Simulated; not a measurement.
A run. Input:

Input:
```yaml
crystal:
  lattice:
    - [0.0, 2.0166568468, 2.0166568468]
    - [2.0166568468, 0.0, 2.0166568468]
    - [2.0166568468, 2.0166568468, 0.0]
  atoms:
    - { symbol: C, position: [0.0, 0.0, 0.0] }
    - { symbol: Si, position: [0.5, 0.5, 0.5] }
kpoints:
  mp_grid: { grid: [17, 17, 17] }
hamiltonian:
  xc: pbesol
  pseudopotentials: { kind: paw }
scf:
  occupations: { method: fermi_dirac, width: 0.1 }
phonons:
  method: dfpt
  response_accuracy: low
  eigenvectors: true
  rigid_motions: translations
```

Output (shortened):

```
Pseudopotential: C, paw, valence charge 4
Pseudopotential: Si, paw, valence charge 4
Functional definition: PBEsol
Crystal: 2 atoms, lattice volume = 16.403 Å³
Basis set: ecut = 420 eV, 331 PW (Γ), exchange–correlation on 40×40×40 points (8 copies of the dense FFT grid, shifted against one another)
Bands: 8, of which v1, the nominal top of the filled ones, is band 4 counted from 1 (3 counted from 0)
Symmetry: 48 space group operations
k-points: 405 of 4913 (irreducible under 8 space group operations, time reversal used)
SCF iter   1: F=—  HF=-867.400993 eV  |F-HF|=—  |Δ(HF+E_count)|=         —  Δρ=2.64e-3  dr2=6.80e-4  ethr=1.77e-3  ⟨swp⟩=5.3  Hψ=24768  notcnv=0
preconditioner: auto → none
SCF iter   2: F=—  HF=-867.400797 eV  |F-HF|=—  |Δ(HF+E_count)|=   1.96e-4  Δρ=1.22e-3  dr2=9.71e-5  ethr=8.50e-6  ⟨swp⟩=2.1  Hψ=7582  notcnv=0
SCF iter   3: F=—  HF=-867.400817 eV  |F-HF|=—  |Δ(HF+E_count)|=   2.03e-5  Δρ=3.82e-4  dr2=1.01e-5  ethr=1.21e-6  ⟨swp⟩=2.0  Hψ=4867  notcnv=0
SCF iter   4: F=—  HF=-867.400821 eV  |F-HF|=—  |Δ(HF+E_count)|=   3.97e-6  Δρ=5.36e-5  dr2=2.10e-7  ethr=1.26e-7  ⟨swp⟩=2.3  Hψ=4672  notcnv=0
SCF iter   5: F=—  HF=-867.400822 eV  |F-HF|=—  |Δ(HF+E_count)|=   5.07e-7  Δρ=9.68e-6  dr2=1.52e-8  ethr=2.63e-9  ⟨swp⟩=2.5  Hψ=4935  notcnv=0
SCF iter   6: F=—  HF=-867.400822 eV  |F-HF|=—  |Δ(HF+E_count)|=   4.01e-9  Δρ=2.10e-6  dr2=6.04e-10  ethr=1.90e-10  ⟨swp⟩=2.1  Hψ=4521  notcnv=0
SCF iter   7: F=-867.400822 eV  HF=-867.400822 eV  |F-HF|=1.02e-12  |Δ(HF+E_count)|=  9.03e-11  Δρ=1.12e-7  dr2=1.73e-12  ethr=1.00e-12  ⟨swp⟩=3.9  Hψ=13590  notcnv=0
SCF 1 converged in 7 iterations: F = -867.400822 eV  dr2 = 1.73e-12
DFPT response loops at Γ: preconditioner auto → Kerker (q_TF=auto, 2.421 Å⁻¹) (partly filled bands, converged f_vac=0.000) …
SCF converged after 7 iterations
Free energy (F): -867.400822 eV
Harris-Foulkes:  -867.400822 eV  (|F-HF|=1.02e-12)
Internal energy: -867.392173 eV  (E = F + TS)
E sigma→0 (E₀):  -867.396497 eV
Entropy (-TS):   -0.008649 eV (-4.325 meV/atom)
Fermi energy:    14.245870 eV
--- Per-component energies (eV) ---
  E_band       = 55.570635
  E_kinetic    = 139.996330
  E_local      = -52.005218  (includes V_loc(G=0)·N_el)
  E_nonlocal   = 49.890403
  E_hartree    = 19.049468
  E_xc         = -106.160096
  E_vxc        = -111.299838  (∫ρ·V_xc dr)
  E_paw        = -594.066760  (= ΣΔE_a)
  E_vpaw       = -9.109980  (= ΣTr[D̂ρ^β])
  E_aug_tail   = 0.000012  (compensation charges beyond the density's cutoff)
  E_ewald      = -324.148973
  E_core_change = 0.052661  (= ΣΔE_core)
  E_smearing   = -0.008649  (= −TS)
  E_closure    = 0.000000  (closes the sum)
  Σ components = -867.400822   (vs F -867.400822, Δ=0.00e0)
  [band-id]    e_kinetic+e_local+e_nonlocal+2·e_hartree+e_vxc+e_vpaw+e_augmentation_tail = 55.570645   (vs E_band 55.570635, Δ=1.00e-5)
--- Band table (eV; the first three rows and the last of 405) ---
  k-point 0: bands = ["-4.3527", "14.2604", "14.2604", "14.2604", "21.9537", "23.1147", "23.1147", "23.1147"]
  k-point 1: bands = ["-4.2677", "13.7783", "14.2049", "14.2049", "22.0947", "23.0031", "23.2668", "23.2668"]
  k-point 2: bands = ["-4.0134", "12.5504", "14.0569", "14.0569", "21.8966", "23.3756", "23.4811", "23.4811"]
  k-point 404: bands = ["3.2490", "5.8918", "6.4656", "7.4048", "18.8492", "22.2262", "23.4009", "24.7701"]
--- Phonons (Γ-DFPT): 2 representative perturbations + reference, on 405 of 4913 k-points (Σ response iterations 5) ---
  ASR residual: 4.604e-5 → 0.000e0 eV/Å²; symmetrization residual: 8.088e-7 eV/Å²
  ASR residual per site (eV/Å²): 2.13e-5 4.60e-5
  Γ frequencies (cm⁻¹): 0.00 0.00 0.00 420.13 420.13 420.13
  non-analytic LO–TO correction: not included (Born effective charges unavailable; polar crystals: no LO–TO splitting at Γ)
```

Cost: very roughly 16 core-seconds on shared cores.

Space group Fm-3m (rock salt). This is a known high-pressure phase of the composition, computed here at zero pressure and temperature. The cell was relaxed with PBEsol under the symmetry of its start; its stability against distortions is not shown here. Its formation energy is positive at this level, so the cell may be metastable or incomplete. As this level gives no gap, phonon frequencies hold no LO–TO term and depend on the k-mesh and smearing (Fermi–Dirac, 0.1 eV here).

Potentials: the later of the program's two PAW sets.

The program is a plane-wave DFT code.
